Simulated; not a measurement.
OsC:
```
CELL_PARAMETERS angstrom
      2.66642     0.00000     0.00000
      0.00000     2.66642     0.00000
      0.00000     0.00000     2.66642
ATOMIC_POSITIONS crystal
  Os 0.00000 0.00000 0.00000
  C  0.50000 0.50000 0.50000
```

Relaxed with PBEsol. Special points in fractions of this cell's reciprocal vectors: Γ (0.000, 0.000, 0.000); X (0.000, 0.500, 0.000); M (0.500, 0.500, 0.000); R (0.500, 0.500, 0.500).

Question: List the band energies nearest the Fermi level at these points for PBEsol (plane waves, PAW).

Answer: In eV from the Fermi level; about four levels below and three above (degenerate sets whole), none deeper than 8.9 eV; points with the same levels are listed once.

```tsv
k	below	above
Γ	-6.84 -6.84 -0.59 -0.59 -0.59	0.24 0.24 0.24
X	-5.87 -4.87 -4.87	0.65 2.20 5.52 5.52
M	-5.57 -5.57 -2.23 -2.23	0.78 1.77 2.61
R	-8.52	2.81 2.81 6.38 6.38 6.38
```

Space group Pm-3m (CsCl type). A made-up cell: these elements were put on the sites of a structure type; neither database checked (COD, Materials Project) lists it. Whether it is the stable phase at ambient conditions was not checked. Symmetry was held in the PBEsol relaxation. At this level the phase is dynamically unstable (imaginary phonons). The run is not spin-polarised. Scalar-relativistic: spin–orbit coupling is off unless named, which matters more the heavier the elements.

Potentials: the earlier of the program's two PAW sets. The files were generated under PBE; for other functionals the program regenerates the frozen cores, and for LDA and PBEsol the local potential too.
